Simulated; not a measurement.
YB2:
```xyz
3
Lattice="3.3006 0.0000 0.0000 -1.6503 2.8584 0.0000 0.0000 0.0000 3.8625" Properties=species:S:1:pos:R:3 pbc="T T T"
Y      0.0000     0.0000     0.0000
B      0.0000     1.9056     1.9312
B      1.6503     0.9528     1.9312
```

Relaxed with r²SCAN. Special points in fractions of this cell's reciprocal vectors: Γ (0.000, 0.000, 0.000); M (0.500, 0.000, 0.000); K (0.333, 0.333, 0.000); A (0.000, 0.000, 0.500); L (0.500, 0.000, 0.500); H (0.333, 0.333, 0.500).

List the band energies nearest the Fermi level at these points for plane-wave PAW r²SCAN.

In eV from the Fermi level; about four levels below and three above (degenerate sets whole), none deeper than 8.9 eV; points with the same levels are listed once.

| k | below | above |
|---|---|---|
| Γ | -1.50 -0.76 -0.76 -0.50 | 5.32 5.67 5.67 |
| M | -7.41 -2.39 -1.71 -0.49 | 2.98 4.72 6.52 |
| K | -6.71 -6.71 -5.05 -0.94 -0.94 | 3.35 3.35 5.75 |
| A | -5.30 | 0.30 0.30 2.84 2.84 |
| L | -5.93 -2.78 -2.22 -0.66 | 4.88 5.63 7.45 |
| H | -7.48 -7.48 -3.54 -0.97 -0.97 | 6.29 7.62 7.62 |

Space group P6/mmm. The first step of the workflow began from a Materials Project structure, measured or hypothetical; the Crystallography Open Database files this formula in space group No. 191, but the cells were not matched. Its standing as an ambient phase is unchecked. The r²SCAN relaxation kept the symmetry of its start; its stability against distortions is not shown here. No spin polarisation was allowed. Scalar-relativistic: spin–orbit coupling is off unless named, which matters more the heavier the elements.

Potentials: the later of the program's two PAW sets.
